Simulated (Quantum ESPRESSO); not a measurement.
# Li$_{2}$ZnCl$_{4}$ (Fd-3m) under strain

```xyz
14
Lattice="0.0000 5.1425 5.1425 5.1425 0.0000 5.1425 5.1425 5.1425 0.0000" Properties=species:S:1:pos:R:3 pbc="T T T"
Li     3.8568     3.8568     1.2856
Li     3.8568     1.2856     3.8568
Li     1.2856     1.2856     1.2856
Li     1.2856     3.8568     3.8568
Zn     5.1425     5.1425     5.1425
Zn     7.7137     7.7137     7.7137
Cl     9.0330     6.3943     6.3943
Cl     6.4618     6.4618     3.8231
Cl     6.3943     9.0330     6.3943
Cl     3.8231     3.8231     3.8231
Cl     9.0330     9.0330     9.0330
Cl     6.4618     3.8231     6.4618
Cl     6.3943     6.3943     9.0330
Cl     3.8231     6.4618     6.4618
```
The cell comes from the Materials Project (a computed structure). It is Li2ZnCl4 in Fd-3m; whether this form has been observed was not checked. Stability against distortions was not tested.

Isotropic strain: all lattice vectors are scaled together, so the volume changes by about three times as much; fractional positions kept.

Method: field gradients by a PBE PAW density (pw.x of a modified build of Quantum ESPRESSO, JTH datasets) with the all-electron reconstruction of Petrilli and co-workers, 25 Ha, k-mesh 4×4×4 through Γ. Values are those of the named site's first atom. Cores are frozen. Against all-electron runs on small test molecules, this scheme's |Vzz| missed by +6 % on Li, +4 % on Zn, −3 to −9 % on Cl.

Unchanged cell: Vzz Cl (a.u.) = 1.240.

**Question.** How do these values move along the path (lattice scale factor: 0.98, 1.02)?

**Answer.** 
| lattice scale factor | Vzz Cl (a.u.) |
|---|---|
| 0.98 | 1.203 |
| 1 | 1.240 |
| 1.02 | 1.275 |
